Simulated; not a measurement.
## GdO: competing structures

All numbers below come from DFT PBE, scalar-relativistic, plane waves, PAW. Settings: cutoff 420 eV, Γ-centred meshes spaced at most about 0.3 Å⁻¹, and about 0.25 Å⁻¹ or finer for metals (2π included), Gaussian smearing. Spin is collinear.

Formation energies are uncorrected and refer to the elements' standard structures at the same level (O₂ as a molecule).

These are static total energies at zero pressure. Only the structures computed here compete, so a lower one can exist. The magnetic state reached may not be the lowest.

Invented guesses and database cells were relaxed alike, and ends that match in structure, energy and magnetic state were merged. ΔE counts from the first row. Coordination counts O atoms around Gd (those within 1.25 times the shortest such distance or 1.15 times the sum of covalent radii, 1.27 where that leaves under three). The ends were matched against large subsets of the Crystallography Open Database and the Materials Project, so a missing match doesn't prove that a structure is unreported.

```json
{"#": "1", "reached from": "WN type (Fm-3m)", "type and space group": "rock salt, Fm-3m (No. 225)", "atoms": "2", "Å³/atom": "14.8", "coordination": "Gd 6", "ΔE (meV/atom)": "0", "gap on mesh (eV)": "0.00", "moments": "parallel, 6.7 μB", "in databases": "no match", "checks": "no imaginary mode at Γ (other wave vectors untested)"}
{"#": "2", "reached from": "a cell as deposited in COD", "type and space group": "zinc blende, F-43m (No. 216)", "atoms": "2", "Å³/atom": "19.6", "coordination": "Gd 4", "ΔE (meV/atom)": "115", "gap on mesh (eV)": "0.00", "moments": "parallel, 6.8 μB", "in databases": "COD", "checks": "-"}
{"#": "3", "reached from": "random cell", "type and space group": "P-3m1 (No. 164)", "atoms": "4", "Å³/atom": "24.0", "coordination": "Gd 3", "ΔE (meV/atom)": "225", "gap on mesh (eV)": "0.00", "moments": "parallel, 6.7 μB", "in databases": "no match", "checks": "-"}
{"#": "4", "reached from": "random cell", "type and space group": "caesium chloride, Pm-3m (No. 221)", "atoms": "2", "Å³/atom": "13.8", "coordination": "Gd 8", "ΔE (meV/atom)": "611", "gap on mesh (eV)": "0.00", "moments": "parallel, 7.0 μB", "in databases": "no match", "checks": "-"}
```

The lowest: Space group Fm-3m (No. 225), cubic, a = 4.906 Å. Gd is surrounded by 6 O at 2.45 Å; O is surrounded by 6 Gd at 2.45 Å. Its energy over the elements is −2.78 eV/atom. It lies below the elements, which doesn't yet make it stable against other compounds or structures. The Crystallography Open Database (COD) lists a cell that the form in F-43m (No. 216) matches; that form lies 115 meV/atom higher at this level. 

```
Gd O
1.0
     0.00000    2.45306    2.45306
     2.45306    0.00000    2.45306
     2.45306    2.45306    0.00000
Gd O
1 1
Direct
  0.00000 0.00000 0.00000
  0.50000 0.50000 0.50000
```

The second: Space group F-43m (No. 216), cubic, a = 5.388 Å. Gd is surrounded by 4 O at 2.33 Å; around O lie 4 Gd at 2.33 Å. Counting O atoms around Gd, the first has Gd 6 and the second has Gd 4. Cells relaxed within their symmetry can be saddle points. Some candidate types were left out of the draw beforehand, so a known form may be missing.
